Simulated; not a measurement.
Input file:

```yaml
crystal:
  lattice:
    - [3.2955075353, 0.0, 0.0]
    - [0.0, 3.2955075353, 0.0]
    - [0.0, 0.0, 3.2955075353]
  atoms:
    - { symbol: Sc, position: [0.5, 0.5, 0.5] }
    - { symbol: Pd, position: [0.0, 0.0, 0.0] }
basis:
  ecutwfc: 500
kpoints:
  mp_grid: { grid: [12, 12, 12] }
  band_path:
    path:
      - [[0.0, 0.0, 0.0], [0.0, 0.5, 0.0], [0.5, 0.5, 0.0], [0.0, 0.0, 0.0], [0.5, 0.5, 0.5], [0.0, 0.5, 0.0]]
      - [[0.5, 0.5, 0.5], [0.5, 0.5, 0.0]]
    npoints: 14
hamiltonian:
  xc: r2scan
scf:
  occupations: { method: gaussian, width: 0.1 }
  n_extra_bands: 6
output:
  forces: true
  stress: true
  eigenvalues: true
  populations: true
  dos: { projected: true, de: 0.02, nscf_kmesh: { grid: [18, 18, 18] } }
  bader: true
  write_density: true
  write_potential: true
  elf: true
  volumetric_format: npy
```

Command:
```bash
dft run input.yaml --threads 1 --pin off --max-ram 2560MiB --backend cpu --events-out ev --progress --plain --runs-dir out
```

All numbers below come from DFT r2SCAN, scalar-relativistic, plane waves, PAW.

Abridged output:

```
scf.n_extra_bands = 6 over 15 filled bands (N_el = 29.0): the run solves 21 bands
Pseudopotentials: kind: paw
Pseudopotential: Sc, paw, valence charge 11, recommended cutoff 500 eV (meta_gga)
Pseudopotential: Pd, paw, valence charge 18, recommended cutoff 500 eV (meta_gga)
Functional definition: r2SCAN
Crystal: 2 atoms, lattice volume = 35.790 Å³
Basis set: ecut = 500 eV, 925 PW (Γ), exchange–correlation on 100×100×100 points (64 copies of the dense FFT grid, shifted against one another)
Bands: 21, of which v1, the nominal top of the filled ones, is band 15 counted from 1 (14 counted from 0)
Symmetry: 48 space group operations
Space group: Pm-3m (ITA 221), of the structure as read, at distance tolerance 3.3e-5 Å
k-points: 84 of 1728
Initial density: superposition of atomic densities (neutral atoms: chi_scale 0, normalization atom), corrected by the library's trained network
Initial wavefunctions: pseudopotential atomic-orbital guess
Functional: x = r2scan, c = r2scan; τ floored in thin density (d = 2e-4 eV/Å³)
SCF iter   1: F=—  HF=-9128.162143 eV  |F-HF|=—  |Δ(HF+E_count)|=         —  Δρ=1.83e-2  dr2=1.92e-1  dr2_τ=2.25e-2  ethr=1.77e-3  ⟨swp⟩=5.0  Hψ=7421  notcnv=0  defer=5
SCF iter   2: F=—  HF=-9128.179026 eV  |F-HF|=—  |Δ(HF+E_count)|=   1.69e-2  Δρ=7.85e-3  dr2=1.80e-2  dr2_τ=3.43e-3  ethr=6.63e-4  ⟨swp⟩=2.0  Hψ=2864  notcnv=0  defer=103
SCF iter   3: F=—  HF=-9128.176409 eV  |F-HF|=—  |Δ(HF+E_count)|=   2.62e-3  Δρ=2.47e-3  dr2=2.05e-3  dr2_τ=3.78e-4  ethr=6.21e-5  ⟨swp⟩=2.0  Hψ=3131  notcnv=0  defer=103
SCF iter   4: F=—  HF=-9128.176664 eV  |F-HF|=—  |Δ(HF+E_count)|=   2.55e-4  Δρ=1.70e-3  dr2=9.35e-4  dr2_τ=8.69e-5  ethr=7.08e-6  ⟨swp⟩=2.0  Hψ=2212  notcnv=0  defer=103
SCF iter   5: F=—  HF=-9128.176694 eV  |F-HF|=—  |Δ(HF+E_count)|=   3.00e-5  Δρ=4.49e-4  dr2=4.20e-5  dr2_τ=1.84e-6  ethr=3.22e-6  ⟨swp⟩=2.1  Hψ=2205  notcnv=0  defer=103
SCF iter   6: F=—  HF=-9128.176717 eV  |F-HF|=—  |Δ(HF+E_count)|=   2.37e-5  Δρ=7.35e-5  dr2=1.66e-6  dr2_τ=9.65e-8  ethr=1.45e-7  ⟨swp⟩=2.2  Hψ=2727  notcnv=0  defer=103
SCF iter   7: F=-9128.176718 eV  HF=-9128.176718 eV  |F-HF|=7.97e-9  |Δ(HF+E_count)|=   7.23e-7  Δρ=5.31e-6  dr2=1.06e-8  dr2_τ=1.66e-9  ethr=3.45e-10  ⟨swp⟩=9.9  Hψ=10939  notcnv=0
SCF 1 converged in 7 iterations: F = -9128.176718 eV  dr2 = 1.06e-8
SCF converged after 7 iterations
Free energy (F): -9128.176718 eV
Harris-Foulkes:  -9128.176718 eV  (|F-HF|=7.97e-9)
Internal energy: -9128.170302 eV  (E = F + TS)
E sigma→0 (E₀):  -9128.173510 eV
Entropy (-TS):   -0.006416 eV (-3.208 meV/atom)
Fermi energy:    15.286439 eV
--- Per-component energies (eV) ---
  E_band       = -371.474080
  E_kinetic    = 777.643960
  E_local      = -2876.272037  (includes V_loc(G=0)·N_el)
  E_nonlocal   = 295.674271
  E_hartree    = 1124.989859
  E_xc         = -262.220821
  E_vxc        = -377.753287  (∫ρ·V_xc dr)
  E_paw        = -4735.049635  (= ΣΔE_a)
  E_vpaw       = -468.064270  (= ΣTr[D̂ρ^β])
  E_aug_tail   = 0.000120  (compensation charges beyond the density's cutoff)
  E_vtau       = 27.320412  (kinetic-family band-sum trace: ∫τ·v_τ [+ j·A + Jᵃ·Aᵃ] dr)
  E_ewald      = -3452.245440
  E_core_change = -0.690578  (= ΣΔE_core)
  E_smearing   = -0.006416  (= −TS)
--- Forces (eV/Å), atoms counted from 1 ---
  atom   1  Sc     0.00000000     0.00000000     0.00000000
  atom   2  Pd     0.00000000     0.00000000     0.00000000
--- Stress (GPa, compression-positive) ---
       -0.031332       0.000000       0.000000
        0.000000      -0.031332       0.000000
        0.000000       0.000000      -0.031332
  P = ⅓ Tr σ = -0.0313 GPa (-0.313 kbar)
--- Band table (eV; the first three rows and the last of 84) ---
  k-point 0: bands = ["-72.0641", "-36.9337", "-36.9337", "-36.9337", "-36.8331", "-14.3640", "-14.3640", "-14.3640", "8.2058", "10.4040", "10.4040", "12.2804", "12.2804", "12.2804", "16.6096", "16.6096", "18.6632", "18.6632", "18.6632", "23.1754", "23.1754"]
  k-point 1: bands = ["-72.0640", "-36.9469", "-36.9335", "-36.9335", "-36.8207", "-14.3783", "-14.3631", "-14.3631", "8.3295", "10.4440", "10.4708", "12.2575", "12.2575", "12.2973", "16.5419", "16.6237", "18.4577", "18.4577", "18.6319", "22.6538", "23.5284"]
  k-point 2: bands = ["-72.0637", "-36.9742", "-36.9330", "-36.9330", "-36.7955", "-14.4173", "-14.3609", "-14.3609", "8.6882", "10.5576", "10.6612", "12.1960", "12.1960", "12.3440", "16.3524", "16.6201", "17.9933", "17.9933", "18.5457", "21.5145", "24.4342"]
  k-point 83: bands = ["-72.0595", "-36.9595", "-36.9595", "-36.9595", "-36.7799", "-14.5237", "-14.5237", "-14.5237", "11.0823", "11.0823", "11.0823", "13.2392", "13.2392", "14.1286", "14.1286", "14.1286", "19.1148", "19.1148", "21.2048", "23.5067", "23.5067"]
--- Löwdin populations: 2 sites ---
  site symbol q [e]
     0     Sc     11.1291
     1     Pd     17.3091
  spilling = 0.019372 (of n_electrons = 29.000000)
--- Bader charges: 2 sites ---
  site symbol charge [e]  shift [e]
     0     Sc      1.5989     0.0003
     1     Pd     -1.5989     0.0003
  estimated error of the sums over rays = 2.2e-4 e
```

Self-consistency was reached.

It took 31 s on 1 thread of Arm Neoverse V1, on a shared host, peak memory 0.42 GiB.